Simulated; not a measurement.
MgTiNO:
```xyz
4
Lattice="2.9663 0.0000 0.0000 0.0000 2.9663 0.0000 0.0000 0.0000 4.3329" Properties=species:S:1:pos:R:3 pbc="T T T"
Ti     0.0000     0.0000     0.0000
N      1.4832     1.4832     0.0000
Mg     1.4832     1.4832     2.1664
O      0.0000     0.0000     2.1664
```
The run is spin-polarised and ends with a small moment of 0.13 μB per cell, mostly on Ti.

Relaxed with r²SCAN. Special points in fractions of this cell's reciprocal vectors: Γ (0.000, 0.000, 0.000); X (0.000, 0.500, 0.000); M (0.500, 0.500, 0.000); Z (0.000, 0.000, 0.500); R (0.000, 0.500, 0.500); A (0.500, 0.500, 0.500).

### Question
List the band energies nearest the Fermi level at these points for DFT-r²SCAN with PAW potentials.

### Answer
In eV from the Fermi level; about four levels below and three above (degenerate sets whole), none deeper than 8.9 eV; points with the same levels are listed once.

```tsv
k	below	above
Γ ↑	-3.59 -2.51 -2.51 -2.24	0.41 0.41 0.93
X ↑	-6.34 -6.12 -5.53 -5.50	0.74 1.42 1.78
M ↑	-4.24 -4.24 -4.08 -1.56 -1.56	1.56 2.37 3.29
Z ↑	-5.80 -5.80 -2.69 -2.69 -2.14	1.08 1.09 1.09
R ↑	-6.68 -5.71 -5.53 -4.31	1.29 1.91 1.92
A ↑	-4.98 -4.98 -4.61 -0.07 -0.07	2.37 3.11 3.31
Γ ↓	-3.60 -2.51 -2.51 -2.15	0.63 0.63 0.97
X ↓	-6.33 -6.08 -5.51 -5.49	0.98 1.48 1.94
M ↓	-4.24 -4.24 -4.10 -1.37 -1.37	1.60 2.48 3.37
Z ↓	-5.77 -5.77 -2.69 -2.69 -2.05	1.16 1.31 1.31
R ↓	-6.67 -5.68 -5.51 -4.29	1.52 2.01 2.11
A ↓	-7.14 -4.96 -4.96 -4.63	0.13 0.13 2.48
```

Space group P4/mmm. The start of the workflow was typed in or built on a structure type; neither database checked (COD, Materials Project) lists it. Its standing as an ambient phase is unchecked. The r²SCAN relaxation kept the symmetry of its start; its stability against distortions is not shown here. Magnetic state: weakly ferromagnetic, not a proven ground state. A run on a coarser k-mesh, in a slightly different cell, lost its moment, so the splitting between ↑ and ↓ levels is not settled. The cell computed holds one magnetic atom, so no antiferromagnetic order was within reach. Other orbital occupations within this spin state were not tried. No Hubbard U is applied. The compound may be a true metal, but semilocal functionals without U, or a wrong spin order, can also close a gap.

Potentials: the earlier of the program's two PAW sets.
